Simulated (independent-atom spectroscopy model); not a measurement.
**Photoelectron survey of LaMgGa**

Material: LaMgGa, density 5.045 g/cm³ (from a cell in the Crystallography Open Database). Simulated survey. Each area is atoms × Dirac-Hartree-Slater cross section × dipole angular factor (unpolarised light) × TPP-2M mean free path, with flat transmission and tabulated elemental binding energies, so there are no chemical shifts. The TPP-2M gap parameter is set to 0, which shortens the paths if the solid is an insulator. Listed are full shells bound by more than 14 eV, with kinetic energy above 150 eV and area above 1 % of the strongest (a doublet is listed only if both partners pass the cuts on binding and kinetic energy, and then whole if its stronger partner passes 1 %); Auger lines and the 2s levels of N, O and F are left out, and shallow levels are bands in real solids.

Conditions: photon energy 1486.7 eV, 54.7° between source and analyser.

```tsv
binding energy (eV)	assignment	relative intensity
16.8	La 5p3/2	3.1
18.7	Ga 3d	7.3
19.3	La 5p1/2	1.6
34.3	La 5s	1.6
49.3	Mg 2p	2.2
88.6	Mg 2s	3.8
100.0	Ga 3p3/2	13.6
102.5	La 4d5/2	24.7
103.5	Ga 3p1/2	7.1
105.3	La 4d3/2	17.1
159.5	Ga 3s	7.1
196.0	La 4p3/2	17.6
205.8	La 4p1/2	8.5
274.7	La 4s	6.9
836.0	La 3d5/2	100.0
853.0	La 3d3/2	67.9
1116.4	Ga 2p3/2	52.1
1128.0	La 3p3/2	29.6
1143.2	Ga 2p1/2	25.6
1209.0	La 3p1/2	11.4
1299.0	Ga 2s	9.9
1303.0	Mg 1s	18.2
```

Task: How do the shares of the listed intensity compare with the atomic fractions?

Result: La: 66.4 % of the intensity, 33.3 % of the atoms; Ga: 28.1 % of the intensity, 33.3 % of the atoms; Mg: 5.5 % of the intensity, 33.3 % of the atoms. Subshell cross sections and mean free paths differ from peak to peak.
